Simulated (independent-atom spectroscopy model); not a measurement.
Calculated for a thin film: kinematic factor at the mean atomic weight, Rutherford cross section in the laboratory frame with L'Ecuyer screening, area = atoms × cross section. Energy loss, isotope splitting and nuclear resonances are left out, resolution is ideal, and atoms about as light as the ion give no peak. Conditions: 1 MeV ⁴He ions, scattering angle 160°.

Question: Which composition gives this spectrum?

```csv
energy (keV),relative intensity
893,8.3
926,100.0
```

In this model the signal per atom, relative to the largest, is 0.496 for the peak at 893, 1.00 for the peak at 926.

A. BaHg₂
B. BaHg₆
C. BaHg₃
D. BaHg

Answer: B. Assignments: 893 Ba, 926 Hg. Intensity over signal per atom gives Ba 8.3/0.496 ≈ 17, Hg 100.0/1.00 ≈ 100, in the ratio 1 : 6.
